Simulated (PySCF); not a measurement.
A molecule has these computed properties:

- mean static polarisability (PBE0/def2-TZVP, PySCF; gas phase, geometry PBE0-D3(BJ)/def2-SVP) = 44.9 bohr³
- orbital gap (PBE0/def2-TZVP, PySCF; gas phase, geometry PBE0-D3(BJ)/def2-SVP) = 10.44 eV
- dipole moment (PBE0/def2-TZVP, PySCF; gas phase, geometry PBE0-D3(BJ)/def2-SVP) = 2.42 D
- orbital gap (PBE/def2-TZVP, PySCF; gas phase, geometry PBE0-D3(BJ)/def2-SVP) = 8.07 eV
- highest occupied level (PBE0/def2-TZVP, PySCF; gas phase, geometry PBE0-D3(BJ)/def2-SVP) = -9.68 eV
- mean static polarisability (PBE/def2-TZVP, PySCF; gas phase, geometry PBE0-D3(BJ)/def2-SVP) = 46.8 bohr³
- highest occupied level (PBE/def2-TZVP, PySCF; gas phase, geometry PBE0-D3(BJ)/def2-SVP) = -8.23 eV
- dipole moment (PBE/def2-TZVP, PySCF; gas phase, geometry PBE0-D3(BJ)/def2-SVP) = 2.32 D

Q: To which candidate do these values belong?
A) C2H8Si2 (SMILES [SiH3]/C=C/[SiH3])
B) CH3ClF2Si (SMILES C[Si](F)(F)Cl)
C) C2H5ClSi (SMILES [SiH3]/C=C\Cl)
D) CH4I2Si (SMILES C[SiH](I)I)

A: B, CH3ClF2Si (SMILES C[Si](F)(F)Cl). The others differ: C2H5ClSi (SMILES [SiH3]/C=C\Cl) has orbital gap 4.66 eV (PBE/def2-TZVP, PySCF; gas phase, geometry ωB97X-D3(BJ)/def2-SVP) and highest occupied level -6.53 eV (PBE/def2-TZVP, PySCF; gas phase, geometry ωB97X-D3(BJ)/def2-SVP); CH4I2Si (SMILES C[SiH](I)I) has mean static polarisability 106 bohr³ (PBE/def2-TZVP, PySCF; gas phase, geometry B3LYP-D3(BJ)/def2-SVP) and orbital gap 4.35 eV (PBE/def2-TZVP, PySCF; gas phase, geometry B3LYP-D3(BJ)/def2-SVP); C2H8Si2 (SMILES [SiH3]/C=C/[SiH3]) has orbital gap 4.94 eV (PBE/def2-TZVP, PySCF) and highest occupied level -6.94 eV (PBE/def2-TZVP, PySCF).
